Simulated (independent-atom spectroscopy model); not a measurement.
## X-ray reflectivity of Sc / In₂O₃ / Si

Model calculation of the specular X-ray reflectivity by Parratt recursion with Névot-Croce roughness and Henke factors; no beam divergence or background; θ is the grazing angle of incidence, not 2θ. Photon energy 10000 eV; layers from the top.

```tsv
layer	density (g/cm³)	thickness (nm)	roughness of its top (nm)
Sc	2.85	4.77	0.37
In₂O₃	6.32	2.53	0.19
Si	2.33	substrate	0.31
```

```
θ (°)  log₁₀ R
  0.1    -0.02
 0.15    -0.04
  0.2    -0.36
 0.25    -0.72
  0.3    -1.08
 0.35    -1.48
  0.4    -1.94
 0.45    -2.45
  0.5    -2.73
 0.55    -2.63
  0.6    -2.50
 0.65    -2.45
  0.7    -2.47
 0.75    -2.55
  0.8    -2.69
 0.85    -2.89
  0.9    -3.15
 0.95    -3.49
    1    -3.92
 1.05    -4.34
  1.1    -4.39
 1.15    -4.25
  1.2    -4.18
 1.25    -4.20
  1.3    -4.33
 1.35    -4.54
  1.4    -4.81
 1.45    -5.03
  1.5    -4.99
 1.55    -4.82
  1.6    -4.71
 1.65    -4.67
  1.7    -4.70
 1.75    -4.80
  1.8    -4.96
 1.85    -5.14
  1.9    -5.26
 1.95    -5.23
    2    -5.12
 2.05    -5.01
  2.1    -4.95
 2.15    -4.93
  2.2    -4.96
 2.25    -5.04
  2.3    -5.17
 2.35    -5.34
  2.4    -5.56
 2.45    -5.82
  2.5    -6.09
 2.55    -6.33
```

The reflectivity stays below one half from 0.2° on. Away from its ends the grid shows 4 minima deeper than 0.02 in log₁₀ R, and log₁₀ R is -6.3 at 2.55°.
